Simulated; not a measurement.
NbNOF in space group Pmmm (No. 47; Nb on 1a, N on 1e, O on 1b, F on 1c) under volume change, plane-wave PAW PBEsol, shape and atoms relaxed at each volume.

```tsv
V (Å³/atom)	E − E(relaxed) (meV/atom)	P (GPa)
14.370	64.4	16.01
14.843	27.1	9.50
15.317	6.6	4.58
15.791	0.0	0.00
16.264	5.9	-3.91
16.738	22.6	-7.31
```

**Question.** What does a third-order Birch–Murnaghan fit give for V₀, B₀ and B′?

**Answer.** V₀ = 15.78 Å³/atom, B₀ = 140 GPa, B′ = 4.1.

The start of the workflow was typed in or built on a structure type; neither database checked (COD, Materials Project) lists it. Its standing as an ambient phase is unchecked. The cell was relaxed with PBEsol under the symmetry of its start; whether a distortion lowers the energy is not shown. Magnetic state: ferromagnetic, chosen from 2 collinear starts compared on coarse meshes (ties went to the first, and starts can fall back to one state), not a proven ground state. No Hubbard U is applied.

Potentials: the earlier of the program's two PAW sets. The files were generated under PBE; for other functionals the program regenerates the frozen cores, and for LDA and PBEsol the local potential too.
